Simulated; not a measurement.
ZrS$_{2}$ (CdI2 type)

```yaml
crystal:
  lattice:
    - [3.63482, 0.00000, 0.00000]
    - [-1.81741, 3.14785, 0.00000]
    - [0.00000, 0.00000, 5.71966]
  atoms:
    - { symbol: Zr, position: [0.00000, 0.00000, 0.00000] }
    - { symbol: S, position: [0.33333, 0.66667, 0.25534] }
    - { symbol: S, position: [0.66667, 0.33333, 0.74466] }
```

Scan: atom 3 (S, nearest neighbour Zr at 2.557 Å; its periodic images, 3.6 Å or more away, move with it) is displaced along Cartesian [110], direction (0.707, 0.707, 0.000) in Cartesian axes, by s. The other atoms stay.

Calculation: PBE-D3(BJ) (plane waves to 420 eV, PAW, scalar-relativistic). k mesh 8×8×5 (Γ-centred), Fermi-Dirac smearing 0.05 eV. Energies are smeared free energies. ZrS2 is run without spin polarisation. ZrS2 was relaxed with its symmetry unable to fall. ΔE is measured from the undisplaced structure.

```tsv
s (Å)	ΔE (meV/cell)
-0.510	819
-0.408	withheld
-0.306	256
-0.204	106
-0.102	25
0.000	0
0.102	22
0.204	85
0.306	182
0.408	309
0.510	462
```

Fit a polynomial form (powers 2, 3, 4) to the given rows and predict ΔE at s = -0.408.

Least squares on the 10 given rows: ΔE = (2275)·s² + (-1340)·s³ + (724.9)·s⁴, in meV/cell with s in Å; root-mean-square residual 0.9 meV/cell. At -0.408 the fit gives 490 meV/cell; the calculation gives 488 meV/cell, so the interpolation is off by 2 (+0.4 %). The quadratic term alone would give 379 meV/cell.

(A displaced cell: forces are minus the slopes of the energy, force constants its curvatures, and phonons follow from these.)
